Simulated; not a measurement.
Gd:
```cif
data_Gd2
_chemical_formula_sum 'Gd2'
_space_group_name_H-M_alt 'P63/mmc'
_space_group_IT_number 194
_space_group_name_Hall '-P 6c 2c'
_cell_length_a 3.62807
_cell_length_b 3.62807
_cell_length_c 5.88484
_cell_angle_alpha 90.000
_cell_angle_beta 90.000
_cell_angle_gamma 120.000
loop_
_atom_site_label
_atom_site_type_symbol
_atom_site_symmetry_multiplicity
_atom_site_Wyckoff_symbol
_atom_site_fract_x
_atom_site_fract_y
_atom_site_fract_z
_atom_site_occupancy
Gd1 Gd 2 d 0.66667 0.33333 0.25000 1
```
The run is spin-polarised.

Relaxed at zero pressure with the unnamed program at the r²SCAN+D4 level (PAW).

Q: The volume is raised by 9 % and shape and atoms relax at that volume. What pressure results, and how do the axes share the change?

A: -2.9 GPa; a 2.8 %, b 2.8 %, c 3.1 %; the energy rises by 29 meV/atom.

Q: Give the new structure.

A: 
Space group P6₃/mmc (No. 194); a = b = 3.7307 Å, c = 6.0664 Å, α = β = 90.00°, γ = 120.00°

```tsv
atom	site	symmetry	x	y	z
Gd	2d	-6m2	0.6667	0.3333	0.2500
```

The phase is kept; no other phase was compared at this pressure.

Space group P6_3/mmc (hcp (Mg type)). The r²SCAN+D4 relaxation kept the symmetry of its start. Magnetic state: ferromagnetic, chosen from 2 collinear starts compared on coarse meshes (ties went to the first, and starts can fall back to one state), not a proven ground state. Textbook magnetic order: ferromagnetic. Caveat: open 4f shells can settle in a state that is not the lowest. Other orbital occupations within this spin state were not tried. No Hubbard U is applied. The pairwise dispersion correction was not fitted to metals. Axis ratios of metals converge slowly with the k-mesh, so a and c are less sure than the volume. Scalar-relativistic: spin–orbit coupling is off unless named, which matters more the heavier the elements.

Potentials: the later of the program's two PAW sets.
